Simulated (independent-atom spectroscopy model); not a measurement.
Simulated for a thin foil from relativistic binary-encounter-Bethe cross sections with tabulated yields, Coster-Kronig feeding and branching; no absorption or detector response. Only a fixed set of main lines is modelled (Kα, Kβ; from Sc Lℓ, Lη, Lα, Lβ1-4,6,15, Lγ1-3; from Gd Mα and Mβ, which are rough), and Siegbahn partners within 80 eV are merged at their weighted mean. Lines under 0.5 % are left out. Conditions: 100 keV beam, spectrum up to 10 keV.

Question: Which composition gives this spectrum?

| energy (keV) | relative intensity |
| --- | --- |
| 1.204 | 4.5 |
| 1.245 | 1.7 |
| 1.254 | 19.1 |
| 1.379 | 100.0 |
| 1.419 | 42.7 |
| 1.490 | 5.9 |
| 4.121 | 1.7 |
| 4.529 | 0.52 |
| 4.649 | 42.5 |
| 5.042 | 18.7 |
| 5.062 | 2.9 |
| 5.143 | 4.4 |
| 5.384 | 7.0 |
| 5.792 | 3.1 |
| 6.069 | 1.7 |

In this model the signal per atom, relative to the largest, is 1.00 for the peak at 1.379, 0.763 for the peak at 1.254, 0.851 for the peak at 4.649.

A. La₂MgSe₆
B. La₂MgSe₂
C. La₂Mg₂Se₅
D. La₂MgSe₄

Answer: D. Assignments: 1.204 Se Lℓ, 1.245 Se Lη, 1.254 Mg Kα1,2, 1.379 Se Lα1,2, 1.419 Se Lβ1, 1.490 Se Lβ3,4, 4.121 La Lℓ, 4.529 La Lη, 4.649 La Lα1,2, 5.042 La Lβ1, 5.062 La Lβ4, 5.143 La Lβ3, 5.384 La Lβ2,15, 5.792 La Lγ1, 6.069 La Lγ2,3. Intensity over signal per atom gives Se 100.0/1.00 ≈ 100, Mg 19.1/0.763 ≈ 25, La 42.5/0.851 ≈ 50, in the ratio 4 : 1 : 2.
